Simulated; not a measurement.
TlBr (CsCl type, space group No. 221), plane-wave PAW r²SCAN. The conduction-band minimum lies at X, with 3 equivalent valleys. Second derivatives d²E/dk² of the lowest band at one valley (eV·Å²), along Cartesian directions:

```tsv
direction	d²E/dk²
[100]	30.80
[010]	30.80
[001]	42.66
[110]	30.80
[101]	36.71
[011]	36.71
```

Q: Find the principal effective masses, the density-of-states mass and the conductivity mass.

A: Off-diagonal terms follow from H_xy = H[110] − (H_xx + H_yy)/2, and m*/mₑ = 7.620 eV·Å² over each eigenvalue: 0.18, 0.25, 0.25. One valley's DOS mass (m₁m₂m₃)^(1/3) = 0.22, conductivity mass 3/(Σ 1/mᵢ) = 0.22 mₑ.

Q: What effective density of states Nc follows at 300 K for parabolic valleys?

A: Nc = 2.509e19 × 3 × (0.22)^(3/2) ≈ 7.8e18 cm⁻³.

Space group Pm-3m (CsCl type). The r²SCAN relaxation kept the symmetry of its start. Scalar-relativistic: spin–orbit coupling is off unless named, which matters more the heavier the elements.

Potentials: the later of the program's two PAW sets.

Edges and masses are those of Kohn–Sham bands, whose gap is no quasiparticle gap.
